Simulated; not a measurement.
OsC:
```xyz
2
Lattice="2.9168 0.0000 0.0000 -1.4584 2.5260 0.0000 0.0000 0.0000 2.7062" Properties=species:S:1:pos:R:3 pbc="T T T"
Os     0.0000     0.0000     0.0000
C      1.4584     0.8420     1.3531
```

Relaxed with PBEsol. Special points in fractions of this cell's reciprocal vectors: Γ (0.000, 0.000, 0.000); M (0.500, 0.000, 0.000); K (0.333, 0.333, 0.000); A (0.000, 0.000, 0.500); L (0.500, 0.000, 0.500); H (0.333, 0.333, 0.500).

Question: List the band energies nearest the Fermi level at these points for plane-wave PAW PBEsol.

Answer: In eV from the Fermi level; about four levels below and three above (degenerate sets whole), none deeper than 8.9 eV; … stands for higher levels left out; points with the same levels are listed once.

| k | below | above |
|---|---|---|
| Γ | -6.38 -6.38 -1.47 -0.83 -0.83 | 3.06 3.06 … |
| M | -6.54 -5.80 -3.19 -1.44 | 0.38 0.60 4.24 |
| K | -5.65 -2.58 -2.17 -1.89 | 0.07 5.73 … |
| A | -5.45 -5.45 -3.80 -3.80 | 0.87 1.71 1.71 |
| L | -7.44 -6.54 -2.27 | 0.05 1.05 3.41 |
| H | -8.11 -4.08 -3.53 | 0.31 2.50 3.67 |

Space group P-6m2. The cell is a constructed one: a structure type filled with these elements; neither database checked (COD, Materials Project) lists it. Whether it is the stable phase at ambient conditions was not checked. The PBEsol relaxation kept the symmetry of its start; its stability against distortions is not shown here. No spin polarisation was allowed. Spin–orbit coupling is left out wherever it is not named.

Potentials: the earlier of the program's two PAW sets. The files were generated under PBE; for other functionals the program regenerates the frozen cores, and for LDA and PBEsol the local potential too.
